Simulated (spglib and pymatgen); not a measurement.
Film: MgRh, Pm-3m (No. 221), a = b = c = 3.0869 Å, α = β = γ = 90.00°.

Substrate: Cu, Fm-3m (No. 225), a = b = c = 3.5774 Å, α = β = γ = 90.00°; face (110).

Task: Find a small coincidence cell for low-index faces of MgRh on Cu (110), and its misfit.

Result: Several could match; the one computed here: lattice matching after Zur and McGill, cells up to 250 Å², about 3 % in length and 1 % in angle, strain as put on the film; geometry alone, chemistry at the interface ignored.

```tsv
film face	film meshes	substrate meshes	area (Å²)	side 1 (Å)	side 2 (Å)	angle (°)	strain 1 (%)	strain 2 (%)
(001)	14	15	135.7	4.38	30.98	90.0	+0.4	+1.4
(110)	2	3	27.1	4.38	6.20	90.0	+0.4	+0.4
(111)	8	15	135.7	4.38	30.98	90.0	+0.4	+2.4
(211)	7	18	162.9	4.38	37.18	90.0	+0.4	-0.7
```

Cu: Coordinates from mp-30 of the Materials Project (computed, not measured).

Coordinates from mp-1172 of the Materials Project (computed, not measured). Analysis: spglib and pymatgen, 0.01 Å.
